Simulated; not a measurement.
## Calculated with an electronic-structure code: BrCl3, settings compared

Run with:

```bash
dft run input.yaml --threads 1 --pin off --max-ram 2560MiB --backend cpu --events-out ev --progress --plain --runs-dir out
```

Input:

```yaml
crystal:
  lattice:
    - [3.142498, 5.439955, 0.0]
    - [3.142498, -5.439955, 0.0]
    - [2.094721, 0.0, -6.015206]
  atoms:
    - { symbol: Cl, position: [0.226, 0.226, 0.781] }
    - { symbol: Cl, position: [0.774, 0.774, 0.219] }
    - { symbol: Cl, position: [0.425, 0.075, 0.219] }
    - { symbol: Cl, position: [0.925, 0.575, 0.781] }
    - { symbol: Cl, position: [0.575, 0.925, 0.781] }
    - { symbol: Cl, position: [0.075, 0.425, 0.219] }
    - { symbol: Br, position: [0.167, 0.833, 0.0] }
    - { symbol: Br, position: [0.833, 0.167, 0.0] }
  symmetry: { tolerance: 0.0003 }
kpoints:
  mp_grid: { grid: [4, 4, 3], shift: [0, 0, 0] }
magnetization:
  spin_polarized: false
scf:
  occupations: { method: fermi_dirac }
hamiltonian:
  pseudopotentials: { kind: paw }
  xc: pbesol
basis:
  ecutwfc: 420
output:
  forces: true
  stress: true
  eigenvalues: true
```

Origin of the cell: a known structure type with other elements, at an estimated volume, so it need not be a known compound.

The smearing width isn't typed, so it takes its default of 0.1 eV.

Output of this run (shortened):

```
Pseudopotentials: kind: paw
Pseudopotential: Cl, paw, valence charge 7, recommended cutoff 420 eV (normal), Cl.paw
Pseudopotential: Br, paw, valence charge 7, recommended cutoff 420 eV (normal), Br.paw
Functional definition: PBEsol
  exchange = pbesol_x
  correlation = pbesol_c
Crystal: 8 atoms, lattice volume = 205.660 Å³
Basis set: ecut = 420 eV, 4023 PW (Γ), exchange–correlation on 90×90×90 points (8 copies of the dense FFT grid, shifted against one another)
Bands: 36, of which v1, the nominal top of the filled ones, is band 28 counted from 1 (27 counted from 0)
Symmetry: 4 space group operations
Space group: C2/m (ITA 12), of the structure as read, at distance tolerance 1.8e-3 Å
k-points: 17 of 48
[… 4 lines left out …]
Initial density: superposition of atomic densities (neutral atoms: chi_scale 0, normalization atom), corrected by the library's trained network
Functional: x = pbesol(κ = 0.804, μ = 0.123457), c = pbesol(β = 0.046)
SCF iter   1: F=—  HF=-11832.975486 eV  Δρ=6.38e-3  dr2=1.49e-1
SCF iter   2: F=—  HF=-11832.950717 eV  Δρ=3.47e-3  dr2=5.26e-2
SCF iter   3: F=—  HF=-11832.944220 eV  Δρ=2.33e-3  dr2=1.93e-2
SCF iter   4: F=—  HF=-11832.939278 eV  Δρ=1.04e-3  dr2=4.83e-3
SCF iter   5: F=—  HF=-11832.937997 eV  Δρ=2.27e-4  dr2=1.13e-4
SCF iter   6: F=—  HF=-11832.938007 eV  Δρ=5.75e-5  dr2=7.33e-6
SCF iter   7: F=—  HF=-11832.937979 eV  Δρ=2.36e-5  dr2=1.45e-6
SCF iter   8: F=-11832.937979 eV  HF=-11832.937979 eV  Δρ=4.79e-6  dr2=3.67e-8
SCF 1 converged in 8 iterations: F = -11832.937979 eV  dr2 = 3.67e-8
SCF converged after 8 iterations
Free energy (F): -11832.937979 eV
Harris-Foulkes:  -11832.937979 eV  (|F-HF|=4.39e-8)
Internal energy: -11832.720966 eV  (E = F + TS)
E sigma→0 (E₀):  -11832.829472 eV
Entropy (-TS):   -0.217013 eV (-27.127 meV/atom)
Fermi energy:    3.711440 eV
--- Per-component energies (eV) ---
  E_band       = -208.667072
  E_kinetic    = 1233.347109
  E_local      = -2352.685080  (includes V_loc(G=0)·N_el)
  E_nonlocal   = 318.798334
  E_hartree    = 764.261535
  E_xc         = -1153.470793
  E_vxc        = -929.565851  (∫ρ·V_xc dr)
  E_paw        = -8257.071473  (= ΣΔE_a)
  E_vpaw       = -7.080702  (= ΣTr[D̂ρ^β])
  E_aug_tail   = 0.000583  (compensation charges beyond the density's cutoff)
  E_ewald      = -2386.556314
  E_core_change = 0.655133  (= ΣΔE_core)
  E_smearing   = -0.217013  (= −TS)
  Σ components = -11832.937979   (vs F -11832.937979, Δ=0.00e0)
--- Forces (eV/Å), atoms counted from 1 ---
  atom   1  Cl     1.101702    -0.000000     1.223057
  atom   2  Cl    -1.101702     0.000000    -1.223057
  atom   3  Cl     0.415929    -0.994920    -1.220891
  atom   4  Cl    -0.415929    -0.994920     1.220891
  atom   5  Cl    -0.415929     0.994920     1.220891
  atom   6  Cl     0.415929     0.994920    -1.220891
  atom   7  Br     0.000000    -0.176357     0.000000
  atom   8  Br    -0.000000     0.176357    -0.000000
  max |Σ_I F_I| component: 4.44e-16 eV/Å
--- Stress (GPa, compression-positive) ---
       10.936999      -0.000000       0.569968
       -0.000000      11.523279      -0.000000
        0.569969      -0.000000       7.260064
  P = ⅓ Tr σ = 9.9068 GPa (99.068 kbar)
```

The same input was run again with these changes:

1. `scf.occupations.method` fermi_dirac → methfessel_paxton; `scf.occupations.width` default → 0.15; `crystal.symmetry` { tolerance: 0.0003 } → { detect: false }
2. `basis.ecutwfc` 420 → "22.0 Ry"; `hamiltonian.xc` pbesol → pbe
3. `basis.ecutwfc` 420 → "400 eV"; `scf.occupations.method` fermi_dirac → tetrahedron
4. `crystal.lattice` scaled; `scf.max_iter` default → 75

```json
{"run": "base", "end": "converged", "SCF iterations": "8", "P (GPa)": "9.91", "max force component (eV/Å)": "1.223", "moment (μB)": "–", "ΔE(σ→0) (meV/atom)": "0"}
{"run": "1", "end": "converged", "SCF iterations": "10", "P (GPa)": "9.82", "max force component (eV/Å)": "1.220", "moment (μB)": "–", "ΔE(σ→0) (meV/atom)": "2.53"}
{"run": "2", "end": "converged", "SCF iterations": "8", "P (GPa)": "12.45", "max force component (eV/Å)": "1.491", "moment (μB)": "–", "ΔE(σ→0) (meV/atom)": "–"}
{"run": "3", "end": "converged", "SCF iterations": "9", "P (GPa)": "9.82", "max force component (eV/Å)": "1.221", "moment (μB)": "–", "ΔE(σ→0) (meV/atom)": "2.34"}
{"run": "4", "end": "converged", "SCF iterations": "7", "P (GPa)": "480.41", "max force component (eV/Å)": "29.258", "moment (μB)": "–", "ΔE(σ→0) (meV/atom)": "–"}
```

Energies are compared only where functional, datasets, charge and starting cell are the same.

Not properties of the system: run 2 (too coarse or loose: `basis.ecutwfc` = "22.0 Ry"), run 4 (a lattice far too small).

Caveats of the base run: no spin, though holes on the anions or broken bonds may carry moments; the k mesh is coarse if the cell is a metal.

Run 2: the cutoff lies below the datasets' advice.
Run 3: forces and stress under tetrahedra may miss the slope of the energy; the cutoff lies below the datasets' advice.

The base run ran for 8.7 s on 1 thread of Arm Neoverse V1, with other jobs on the host, peak memory 0.44 GiB, from the program's own first density.
